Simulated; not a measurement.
TaS₂:
```cif
data_S4Ta2
_chemical_formula_sum 'Ta2 S4'
_space_group_name_H-M_alt 'P63/mmc'
_space_group_IT_number 194
_space_group_name_Hall '-P 6c 2c'
_cell_length_a 3.34075
_cell_length_b 3.34075
_cell_length_c 13.98711
_cell_angle_alpha 90.000
_cell_angle_beta 90.000
_cell_angle_gamma 120.000
loop_
_atom_site_label
_atom_site_type_symbol
_atom_site_symmetry_multiplicity
_atom_site_Wyckoff_symbol
_atom_site_fract_x
_atom_site_fract_y
_atom_site_fract_z
_atom_site_occupancy
Ta1 Ta 2 c 0.33333 0.66667 0.25000 1
S1 S 4 f 0.66667 0.33333 0.13826 1
```

Relaxed at zero pressure with DFT-PBE with PAW potentials.

Problem. The volume is raised by 3 % and shape and atoms relax at that volume. What pressure results, and how do the axes share the change?

Solution. 0.0 GPa; a 0.0 %, b 0.0 %, c 3.0 %; the energy rises by 0 meV/atom.

Problem. Give the new structure.

Solution. 
Space group P6₃/mmc (No. 194); a = 3.3415 Å, b = 3.3415 Å, c = 14.4000 Å, α = 90.00°, β = 90.00°, γ = 120.00°

```json
[
 {"atom": "Ta", "site": "2c", "symmetry": "-6m2", "x": "0.3333", "y": "0.6667", "z": "0.2500"},
 {"atom": "S", "site": "4f", "symmetry": "3m.", "x": "0.6667", "y": "0.3333", "z": "0.1415"}
]
```

The phase is kept; no other phase was compared at this pressure.

Space group P6_3/mmc. A made-up cell: these elements were put on the sites of a structure type; the Crystallography Open Database files this formula in space group No. 194, but the cells were not matched. It is not the phase usual at ambient conditions (space group No. 164). The PBE relaxation kept the symmetry of its start; its stability against distortions is not shown here. The run is not spin-polarised. The volume moved by 24 % from the start of the relaxation. A crystal of weakly bound layers computed without a dispersion correction: the cell and the soft elastic constants depend strongly on that. Spin–orbit coupling is left out wherever it is not named.

Potentials: the later of the program's two PAW sets.
